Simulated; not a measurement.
C (P6_3/mmc), relaxed with PBE (plane waves, PAW): a = 2.518 Å, b = 2.518 Å, c = 8.305 Å, α = 90.00°, β = 90.00°, γ = 120.00°.

- gap (eV) = 4.54
- B₀ by P(V) fit (GPa) = 433
- electron conductivity mass (mₑ) = 0.51

The same phase is relaxed and computed with r²SCAN in the same code. What are the cell and these values now?

a = b = 2.510 Å, c = 8.280 Å, α = β = 90.00°, γ = 120.00°.

- gap (eV) = 4.80
- B₀ by P(V) fit (GPa) = 450
- electron conductivity mass (mₑ) = 0.49

Not the usual ambient phase: C, P6_3/mmc (C on 4e, C on 4f). All cells were relaxed under the symmetry of their starts (and spin orders); stability against distortions was not tested throughout.

Potentials: the earlier of the program's two PAW sets. The files were generated under PBE; for other functionals the program regenerates the frozen cores, and for LDA and PBEsol the local potential too.

The program is a plane-wave DFT code.
